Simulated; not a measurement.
Input:

Input:
```yaml
crystal:
  lattice:
    - [0.0, 2.7531085184, 2.7531085184]
    - [2.7531085184, 0.0, 2.7531085184]
    - [2.7531085184, 2.7531085184, 0.0]
  atoms:
    - { symbol: Ir, position: [0.0, 0.0, 0.0] }
    - { symbol: Ir, position: [0.25, 0.25, 0.25] }
kpoints:
  mp_grid: { grid: [27, 27, 27] }
hamiltonian:
  xc: pbesol
  pseudopotentials: { paw: { folder: ./paw }, kind: paw }
scf:
  occupations: { method: fermi_dirac, width: 0.1 }
elastic: { mode: relaxed_ion, stencil: two_point, amplitude: 0.005, f_tol: 0.0005 }
```

Output (shortened):

```
Pseudopotential: Ir, paw, valence charge 17
Functional definition: PBEsol
Crystal: 2 atoms, lattice volume = 41.735 Å³
Basis set: ecut = 420 eV, 869 PW (Γ), exchange–correlation on 54×54×54 points (8 copies of the dense FFT grid, shifted against one another)
Bands: 21, of which v1, the nominal top of the filled ones, is band 17 counted from 1 (16 counted from 0)
Symmetry: 48 space group operations
Space group: Fd-3m (ITA 227), of the structure as read, at distance tolerance 3.5e-5 Å
k-points: 560 of 19683
SCF 1 converged in 11 iterations: F = -23598.506803 eV  dr2 = 7.39e-15
Crystal: 2 atoms, lattice volume = 41.526 Å³
Symmetry: 16 space group operations
k-points: 1470 of 19683
SCF 2 converged in 8 iterations: F = -23598.505931 eV  dr2 = 2.43e-14
Crystal: 2 atoms, lattice volume = 41.944 Å³
SCF 3 converged in 7 iterations: F = -23598.506330 eV  dr2 = 2.66e-14
Crystal: 2 atoms, lattice volume = 41.735 Å³
Symmetry: 8 space group operations
k-points: 2744 of 19683
SCF 4 converged in 10 iterations: F = -23598.506341 eV  dr2 = 2.88e-14
relax step   1: F+E_penalty+E_count = -23598.50634118 eV  Δ(F+E_penalty+E_count) = +0.000e0 eV  max|allowed force component| = 9.804e-2 eV/Å  Δτ_max = 0.0000 Å  (10 SCF iters, accepted)
Crystal: 2 atoms, lattice volume = 41.735 Å³
SCF 5 converged in 8 iterations: F = -23598.506629 eV  dr2 = 5.70e-14
relax step   2: F+E_penalty+E_count = -23598.50662885 eV  Δ(F+E_penalty+E_count) = -2.877e-4 eV  max|allowed force component| = 7.692e-3 eV/Å  Δτ_max = 0.0032 Å  (8 SCF iters, accepted)
Crystal: 2 atoms, lattice volume = 41.735 Å³
SCF 6 converged in 10 iterations: F = -23598.506631 eV  dr2 = 3.86e-19
relax step   3: F+E_penalty+E_count = -23598.50663063 eV  Δ(F+E_penalty+E_count) = -1.782e-6 eV  max|allowed force component| = 1.482e-6 eV/Å  Δτ_max = 0.0002 Å  (10 SCF iters, accepted)
Crystal: 2 atoms, lattice volume = 41.735 Å³
SCF 7 converged in 6 iterations: F = -23598.506631 eV  dr2 = 7.47e-16
Crystal: 2 atoms, lattice volume = 41.735 Å³
SCF 8 converged in 10 iterations: F = -23598.506341 eV  dr2 = 2.84e-14
relax step   1: F+E_penalty+E_count = -23598.50634118 eV  Δ(F+E_penalty+E_count) = +0.000e0 eV  max|allowed force component| = 9.804e-2 eV/Å  Δτ_max = 0.0000 Å  (10 SCF iters, accepted)
Crystal: 2 atoms, lattice volume = 41.735 Å³
SCF 9 converged in 8 iterations: F = -23598.506631 eV  dr2 = 4.72e-14
relax step   2: F+E_penalty+E_count = -23598.50663063 eV  Δ(F+E_penalty+E_count) = -2.895e-4 eV  max|allowed force component| = 2.037e-5 eV/Å  Δτ_max = 0.0030 Å  (8 SCF iters, accepted)
Crystal: 2 atoms, lattice volume = 41.735 Å³
SCF 10 converged in 6 iterations: F = -23598.506631 eV  dr2 = 3.43e-16
SCF converged after 11 iterations
Free energy (F): -23598.506803 eV
Harris-Foulkes:  -23598.506803 eV  (|F-HF|=7.28e-12)
Internal energy: -23598.440747 eV  (E = F + TS)
E sigma→0 (E₀):  -23598.473775 eV
Entropy (-TS):   -0.066056 eV (-33.028 meV/atom)
Fermi energy:    15.834478 eV
--- Per-component energies (eV) ---
  E_band       = -502.365416
  E_kinetic    = 1074.801542
  E_local      = -3661.484673  (includes V_loc(G=0)·N_el)
  E_nonlocal   = 388.677275
  E_hartree    = 1384.997191
  E_xc         = -454.249769
  E_vxc        = -507.678955  (∫ρ·V_xc dr)
  E_paw        = -18260.470865  (= ΣΔE_a)
  E_vpaw       = -566.675708  (= ΣTr[D̂ρ^β])
  E_aug_tail   = 0.000720  (compensation charges beyond the density's cutoff)
  E_ewald      = -4071.242865
  E_core_change = 0.530696  (= ΣΔE_core)
  E_smearing   = -0.066056  (= −TS)
  E_closure    =  0.000000  (closes the sum)
  Σ components = -23598.506803   (vs F -23598.506803, Δ=0.00e0)
--- Forces (eV/Å), atoms counted from 1 ---
  atom   1  Ir     0.00000000     0.00000000     0.00000000
  atom   2  Ir     0.00000000     0.00000000     0.00000000
  max |Σ_I F_I| component: 0.00e0 eV/Å
--- Stress (GPa, compression-positive) ---
        0.150493       0.000000       0.000000
        0.000000       0.150493       0.000000
        0.000000       0.000000       0.150493
  P = ⅓ Tr σ = 0.1505 GPa (1.505 kbar)
--- Band table (eV; the first three rows and the last of 560) ---
  k-point 0: bands = ["-77.2801", "-77.0466", "-34.3358", "-34.3358", "-34.3358", "-33.5905", "-33.5905", "-33.5905", "7.5749", "10.5711", "10.5711", "11.0095", "11.0095", "11.0095", "14.0311", "14.0311", "14.0311", "16.7143", "16.7143", "26.5697", "26.7149"]
  k-point 1: bands = ["-77.2796", "-77.0472", "-34.3369", "-34.3369", "-34.3353", "-33.5910", "-33.5893", "-33.5893", "7.5997", "10.5475", "10.5475", "11.0064", "11.0427", "11.0427", "14.0085", "14.0269", "14.0269", "16.7128", "16.7128", "26.5587", "26.5900"]
  k-point 2: bands = ["-77.2778", "-77.0490", "-34.3401", "-34.3401", "-34.3342", "-33.5924", "-33.5859", "-33.5859", "7.6735", "10.4945", "10.4945", "10.9972", "11.1232", "11.1232", "13.9431", "14.0161", "14.0161", "16.7080", "16.7080", "26.1482", "26.5596"]
  k-point 559: bands = ["-77.1685", "-77.1592", "-34.4897", "-34.4830", "-33.9888", "-33.9462", "-33.4388", "-33.4325", "9.8059", "9.8457", "10.9559", "10.9681", "12.4008", "12.6230", "12.7725", "12.8954", "16.9426", "16.9797", "17.3605", "17.4797", "18.6449"]…
--- Elastic constants: 2 strain directions × 2 members + reference (group order 48) ---
  dense FFT box of the reference and of every strained cell: 27×27×27
  strains applied: 11, 23; error gains: componentwise 1.00 (the most a stress slope's error grows in a printed constant), spectral 1.73 (1 for all six strains …
  C = ∂σ_k/∂η_j (tension-positive GPa; Voigt order 11 22 33 23 13 12):
       206.277    206.152    206.152      0.000      0.000      0.000
       206.152    206.277    206.152      0.000      0.000      0.000
       206.152    206.152    206.277      0.000      0.000      0.000
         0.000      0.000      0.000     52.635      0.000      0.000
         0.000      0.000      0.000      0.000     52.635      0.000
         0.000      0.000      0.000      0.000      0.000     52.635
  reference stress σ⁰ (GPa):     -0.150     -0.150     -0.150      0.000      0.000      0.000
  moduli (Voigt/Reuss/Hill, GPa): K = 206.19/206.19/206.19   G = 31.61/0.15/15.88   E = 46.45   ν = 0.462
  mechanically stable: yes (min eigenvalue of sym C = 0.12 GPa)
  strain η (Voigt 11):  stress-route row diagonal C_11 = 206.28 GPa, energy-path curvature d²(F+E_count+ΔE)/dδ²/Ω₀ = 206.28 GPa
         δ    σ_11 (GPa)             F (eV)   n_scf  n_hpsi   n_pw
    -5.000e-3      -1.1897      -23598.5059310       8  533744    869   relax 0 steps, max|allowed force component| 5.55e-17 eV/Å
     5.000e-3       0.8731      -23598.5063302       7  469709    869   relax 0 steps, max|allowed force component| 5.55e-17 eV/Å
  strain η (Voigt 23):  stress-route row diagonal C_44 = 52.64 GPa, energy-path curvature d²(F+E_count+ΔE)/dδ²/Ω₀ = 52.72 GPa
         δ    σ_23 (GPa)             F (eV)   n_scf  n_hpsi   n_pw
    -5.000e-3      -0.2632      -23598.5066306       6  725037    869   relax 3 steps, max|allowed force component| 1.48e-6 eV/Å
     5.000e-3       0.2632      -23598.5066306       6  726402    869   relax 2 steps, max|allowed force component| 2.04e-5 eV/Å
```

Cost: about 14 core-minutes (a rough figure) on shared cores.

The start of the workflow was typed in or built on a structure type; neither database checked (COD, Materials Project) lists it. It is not the phase usual at ambient conditions (space group No. 225). The PBEsol relaxation kept the symmetry of its start; of distortions, only those at the zone centre were tested. No spin polarisation was allowed. As this level gives no gap, shear constants depend on the k-mesh and smearing (Fermi–Dirac, 0.1 eV here). Scalar-relativistic: spin–orbit coupling is off unless named, which matters more the heavier the elements.

Potentials: the earlier of the program's two PAW sets. The files were generated under PBE; for other functionals the program regenerates the frozen cores, and for LDA and PBEsol the local potential too.

The program is a plane-wave DFT code.
